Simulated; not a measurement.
Bi$_{2}$W (C2/m), relaxed with r²SCAN (plane waves, PAW): a = 10.820 Å, b = 3.810 Å, c = 8.333 Å, α = 90.00°, β = 120.95°, γ = 90.00°.

- ΔH_f (eV/atom): 0.69

### Question
The same phase is relaxed and computed with PBE in the same code. What are the cell and these values now?

### Answer
a = 11.080 Å, b = 3.807 Å, c = 8.420 Å, α = γ = 90.00°, β = 121.94°.

- ΔH_f (eV/atom): 0.64

Typed or built starts, not in the databases checked: Bi2W, C2/m (W on 4i, Bi on 4i, Bi on 4i). All cells were relaxed under the symmetry of their starts (and spin orders); stability against distortions was not tested throughout. Named crystals with no word on spin ran without spin polarisation. Spin–orbit coupling is left out wherever it is not named.

Potentials: the earlier of the program's two PAW sets. The files were generated under PBE; for other functionals the program regenerates the frozen cores, and for LDA and PBEsol the local potential too.

The program is a plane-wave DFT code.

Formation energies count from the lowest solids of the elements computed at the same level, not from gases.
